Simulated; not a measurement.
Starting cell, hypothetical NbAs (CsCl type):

```
CELL_PARAMETERS angstrom
      3.18021     0.00000     0.00000
      0.00000     3.18021     0.00000
      0.00000     0.00000     3.18021
ATOMIC_POSITIONS crystal
  Nb 0.00000 0.00000 0.00000
  As 0.50000 0.50000 0.50000
```

The atoms are displaced by Q × the pattern below (from a DFPT mode at Γ, largest move 1; Q in Å), at fixed cell. It is one choice among 3 degenerate patterns.

```json
[
 {"atom": "Nb1", "x": "0.000", "y": "0.000", "z": "-0.806"},
 {"atom": "As2", "x": "0.000", "y": "0.000", "z": "1.000"}
]
```

Calculation: PBEsol (plane waves to 420 eV, PAW, scalar-relativistic). k mesh 15×15×15 (Γ-centred), Fermi-Dirac smearing 0.05 eV. E stands for the smeared free energy. With partly filled bands, energies and forces of such displacements shift with the k mesh and the smearing. NbAs is run without spin polarisation. NbAs was placed on the CsCl prototype; in this space group it isn't among the measured cells at hand, so it is a hypothetical phase, unless it forms under other conditions. NbAs was relaxed with its symmetry unable to fall. The zero of ΔE is the undisplaced structure. The last digit holds for this mesh only.

```csv
Q (Å),ΔE (meV/cell)
-0.1000,78.6
-0.0833,54.3
-0.0667,34.6
-0.0500,withheld
-0.0333,8.6
-0.0167,2.2
0.0000,0.0
0.0167,2.2
0.0333,8.6
0.0500,withheld
0.0667,34.6
0.0833,54.3
0.1000,78.6
```

Problem. Fit an even polynomial form (powers 2, 4) to the given rows and predict ΔE at Q = 0.0500.

Solution. Least squares on the 11 given rows: ΔE = (7727)·Q² + (13360)·Q⁴, in meV/cell with Q in Å; root-mean-square residual 0.03 meV/cell. At 0.0500 the fit gives 19.4 meV/cell; the calculation gives 19.4 meV/cell, the same to the digits shown. The quadratic term alone would give 19.3 meV/cell.

(A displaced cell: forces are minus the slopes of the energy, force constants its curvatures, and phonons follow from these.)
